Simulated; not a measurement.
Here is the system:

BeS:
```yaml
crystal:
  lattice:
    - [3.27103, 0.00000, 0.00000]
    - [-1.63551, 2.83279, 0.00000]
    - [0.00000, 0.00000, 5.20655]
  atoms:
    - { symbol: Be, position: [0.00000, 0.00000, 0.00000] }
    - { symbol: Be, position: [0.00000, 0.00000, 0.50000] }
    - { symbol: S, position: [0.33333, 0.66667, 0.25000] }
    - { symbol: S, position: [0.66667, 0.33333, 0.75000] }
```

This is the PBEsol-relaxed structure.

Question: All from plane-wave PAW PBEsol, unless another level is named. Estimate the electronic dielectric constant ε∞ (DFPT).

Answer: 9.00 (xx = yy), 9.92 (zz).

Question: What about the Born charges (a third of the trace)?

Answer: Be +2.70, S -2.70 e.

Space group P6_3/mmc (NiAs type). The start of the workflow was typed in or built on a structure type; neither database checked (COD, Materials Project) lists it. COD files the formula under space group No. 216, so this cell is another polymorph or a model. Whether it is the stable phase at ambient conditions was not checked. Symmetry was held in the PBEsol relaxation. At this level the phase is dynamically unstable (imaginary phonons).

Potentials: the earlier of the program's two PAW sets. The files were generated under PBE; for other functionals the program regenerates the frozen cores, and for LDA and PBEsol the local potential too.
